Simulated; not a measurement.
LaScO3:
```cif
data_La4O12Sc4
_chemical_formula_sum 'La4 O12 Sc4'
_space_group_name_H-M_alt 'Pnma'
_space_group_IT_number 62
_space_group_name_Hall '-P 2ac 2n'
_cell_length_a 5.76419
_cell_length_b 8.03898
_cell_length_c 5.63914
_cell_angle_alpha 90.000
_cell_angle_beta 90.000
_cell_angle_gamma 90.000
loop_
_atom_site_label
_atom_site_type_symbol
_atom_site_symmetry_multiplicity
_atom_site_Wyckoff_symbol
_atom_site_fract_x
_atom_site_fract_y
_atom_site_fract_z
_atom_site_occupancy
La1 La 4 c 0.45417 0.25000 0.48824 1
O1 O 8 d 0.20397 0.05340 0.20419 1
Sc1 Sc 4 b 0.00000 0.00000 0.50000 1
O2 O 4 c 0.03370 0.25000 0.60005 1
```

Relaxed at zero pressure with the unnamed program at the PBEsol level (PAW).

The volume is raised by 3 % and shape and atoms relax at that volume. What pressure results, and how do the axes share the change?

-4.6 GPa; a 1.1 %, b 1.1 %, c 0.8 %; the energy rises by 6 meV/atom.

The gap sampled on the k-mesh is 3.93 eV before. And after?

3.88 eV.

Give the new structure.


Space group Pnma (No. 62); a = 5.825 Å, b = 8.127 Å, c = 5.685 Å, α = β = γ = 90.00°

```tsv
atom	site	symmetry	x	y	z
La	4c	.m.	0.4533	0.2500	0.4871
O	8d	1	0.2043	0.0547	0.2049
Sc	4b	-1	0.0000	0.0000	0.5000
O	4c	.m.	0.0360	0.2500	0.6017
```

The phase is kept; no other phase was compared at this pressure.

Symmetry was held in the PBEsol relaxation. No spin polarisation was allowed. Scalar-relativistic: spin–orbit coupling is off unless named, which matters more the heavier the elements.

Potentials: the later of the program's two PAW sets.
